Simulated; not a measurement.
Here is the system:

HfO₂:
```
HfO2
1.0
    0.00000     2.52226     2.52226
    2.52226     0.00000     2.52226
    2.52226     2.52226     0.00000
Hf O
1 2
Direct
  0.00000   0.00000   0.00000
  0.75000   0.75000   0.75000
  0.25000   0.25000   0.25000
```

This is the PBEsol-relaxed structure.

Q: All from plane-wave PAW PBEsol, unless another level is named. Give the band gap.

A: 3.69 eV (direct).

Q: What about the formation energy from the elements (no fitted shifts)?

A: -3.45 eV/atom.

Space group Fm-3m (fluorite). This is a known high-temperature phase of the composition, computed here at zero pressure and temperature. The cell was relaxed with PBEsol under the symmetry of its start; whether a distortion lowers the energy is not shown. The run is not spin-polarised. The references are the lowest solids computed at this level, not always the standard phases (solids in place of the gases). Spin–orbit coupling is left out wherever it is not named.

Potentials: the earlier of the program's two PAW sets. The files were generated under PBE; for other functionals the program regenerates the frozen cores, and for LDA and PBEsol the local potential too.
